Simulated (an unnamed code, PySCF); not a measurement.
## What different calculations give for GeS (SMILES [S]=[Ge])

```json
[
 {"quantity": "dipole moment", "value": "2.25 D", "level": "B3LYP/def2-TZVPD, PySCF", "conditions": "[1]"},
 {"quantity": "dipole moment", "value": "2.42 D", "level": "CAM-B3LYP/def2-TZVPD, PySCF", "conditions": "[1]"},
 {"quantity": "dipole moment", "value": "2.48 D", "level": "M06-2X/def2-TZVPD, PySCF", "conditions": "[1]"},
 {"quantity": "dipole moment", "value": "2.27 D", "level": "PBE0/def2-TZVPD, PySCF", "conditions": "[1]"},
 {"quantity": "highest occupied level", "value": "-7.70 eV", "level": "B3LYP/def2-TZVPD, PySCF", "conditions": "[1]"},
 {"quantity": "highest occupied level", "value": "-9.14 eV", "level": "CAM-B3LYP/def2-TZVPD, PySCF", "conditions": "[1]"},
 {"quantity": "highest occupied level", "value": "-8.89 eV", "level": "M06-2X/def2-TZVPD, PySCF", "conditions": "[1]"},
 {"quantity": "highest occupied level", "value": "-7.95 eV", "level": "PBE0/def2-TZVPD, PySCF", "conditions": "[1]"},
 {"quantity": "mean static polarisability", "value": "53.1 bohr³", "level": "B3LYP/def2-TZVPD, PySCF", "conditions": "[1]"},
 {"quantity": "mean static polarisability", "value": "52.4 bohr³", "level": "CAM-B3LYP/def2-TZVPD, PySCF", "conditions": "[1]"},
 {"quantity": "mean static polarisability", "value": "53.2 bohr³", "level": "M06-2X/def2-TZVPD, PySCF", "conditions": "[1]"},
 {"quantity": "mean static polarisability", "value": "52.7 bohr³", "level": "PBE0/def2-TZVPD, PySCF", "conditions": "[1]"},
 {"quantity": "orbital gap", "value": "5.06 eV", "level": "B3LYP/def2-TZVPD, PySCF", "conditions": "[1]"},
 {"quantity": "orbital gap", "value": "7.69 eV", "level": "CAM-B3LYP/def2-TZVPD, PySCF", "conditions": "[1]"},
 {"quantity": "orbital gap", "value": "7.32 eV", "level": "M06-2X/def2-TZVPD, PySCF", "conditions": "[1]"},
 {"quantity": "orbital gap", "value": "5.50 eV", "level": "PBE0/def2-TZVPD, PySCF", "conditions": "[1]"},
 {"quantity": "atomisation energy De", "value": "132.3 kcal/mol", "level": "CCSD(T)/CBS(def2-TZVPPD,def2-QZVPPD), the unnamed code", "conditions": "[2]"},
 {"quantity": "vertical electron affinity (to the doublet; negative means unbound)", "value": "0.49 eV", "level": "CCSD(T)/CBS(def2-TZVPPD,def2-QZVPPD), the unnamed code", "conditions": "[2]"},
 {"quantity": "vertical ionisation energy (to the doublet)", "value": "10.30 eV", "level": "CCSD(T)/CBS(def2-TZVPPD,def2-QZVPPD), the unnamed code", "conditions": "[2]"}
]
```

[1] gas phase, geometry B3LYP-D3(BJ)/def2-TZVP. [2] geometry B3LYP-D3(BJ)/def2-TZVP (unnamed code). Frozen core, no spin-orbit coupling.

Read each number with its level of theory.
